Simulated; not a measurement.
ZnO:
Space group P6₃/mmc (No. 194); a = b = 2.978 Å, c = 5.119 Å, α = β = 90.00°, γ = 120.00°

```
atom  site  symmetry       x       y       z
----  ----  --------  ------  ------  ------
Zn      2a      -3m.  0.0000  0.0000  0.0000
O       2c      -6m2  0.3333  0.6667  0.2500
```

Relaxed at zero pressure with PBEsol in a plane-wave PAW code.

Problem. The volume is lowered by 9 % and shape and atoms relax at that volume. What pressure results, and how do the axes share the change?

Solution. 21.1 GPa; a -3.5 %, b -3.5 %, c -2.4 %; the energy rises by 53 meV/atom.

Problem. The gap sampled on the k-mesh is 0.68 eV before. And after?

Solution. 1.15 eV.

Problem. Give the new structure.

Solution. 
Space group P6₃/mmc (No. 194); a = b = 2.875 Å, c = 4.998 Å, α = β = 90.00°, γ = 120.00°

```tsv
atom	site	symmetry	x	y	z
Zn	2a	-3m.	0.0000	0.0000	0.0000
O	2c	-6m2	0.3333	0.6667	0.2500
```

The phase is kept; no other phase was compared at this pressure.

Space group P6_3/mmc (NiAs type). The start of the workflow was typed in or built on a structure type; the Crystallography Open Database copy checked does not list it. It is not the phase usual at ambient conditions (space group No. 186). Symmetry was held in the PBEsol relaxation; of distortions, only those at the zone centre were tested.

Potentials: the earlier of the program's two PAW sets. The files were generated under PBE; for other functionals the program regenerates the frozen cores, and for LDA and PBEsol the local potential too.
